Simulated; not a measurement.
The relaxed structure here is a generated cell of Si2W: the first start was made by placing the elements on the sites of a structure type, and the end was not matched to a known phase here, so it may be hypothetical. Known forms of Si2W include space group No. 139.

One stationary structure of Si$_{2}$W. Space group Cmcm (No. 63). Calculation: r2SCAN (plane waves to 500 eV, PAW, scalar-relativistic).

```xyz
6
Lattice="1.6045 -6.1367 0.0000 1.6045 6.1367 0.0000 0.0000 0.0000 4.1556" Properties=species:S:1:pos:R:3 pbc="T T T"
W      1.6045    -1.2361     1.0389
W      1.6045     1.2361     3.1167
Si     1.6045     2.8755     1.0389
Si     1.6045    -2.8755     3.1167
Si     1.6045    -5.3443     1.0389
Si     1.6045     5.3443     3.1167
```

```json
{
  "volume_per_atom": "13.64 Å³",
  "band_gap": "no gap (metallic)",
  "Density of states at the Fermi level": "about 0.27 states/eV/atom (0.05 eV Fermi–Dirac broadening, 12×12×9 k-mesh)",
  "shortest_distances": "Si–W 2.58 Å; Si–Si 2.61 Å; W–W 3.21 Å",
  "k-mesh": "12×12×9"
}
```

Band energies at high-symmetry points (eV from the Fermi level; labels of this space group; no spin-orbit coupling), from −5 eV up to 3.2 eV:

```
point                                                                   energies
-----  -------------------------------------------------------------------------
Γ      -4.85 -4.68 -2.57 -2.11 -2.08 -1.92 -1.56 -1.02 -0.33 0.44 1.83 2.43 2.59
Y       -4.93 -4.45 -4.13 -2.55 -2.45 -1.26 -0.54 -0.50 0.05 0.68 1.29 1.94 2.27
C0           -4.54 -4.17 -3.05 -2.79 -2.58 -1.96 -1.77 -0.49 0.20 0.40 2.33 3.11
Σ0           -4.54 -4.17 -3.05 -2.79 -2.58 -1.96 -1.77 -0.49 0.20 0.40 2.33 3.11
Z                        -2.63 -2.63 -2.61 -2.61 -1.55 -1.55 0.24 0.24 2.04 2.04
A0                       -3.28 -3.28 -2.73 -2.73 -0.90 -0.90 2.35 2.35 3.18 3.18
E0                       -3.28 -3.28 -2.73 -2.73 -0.90 -0.90 2.35 2.35 3.18 3.18
T          -4.51 -4.51 -3.90 -3.90 -2.15 -2.15 -1.65 -1.65 -0.98 -0.98 1.15 1.15
```

No spin polarisation in the result.

The run could not lose the symmetry of its start, so the end can be a saddle point.
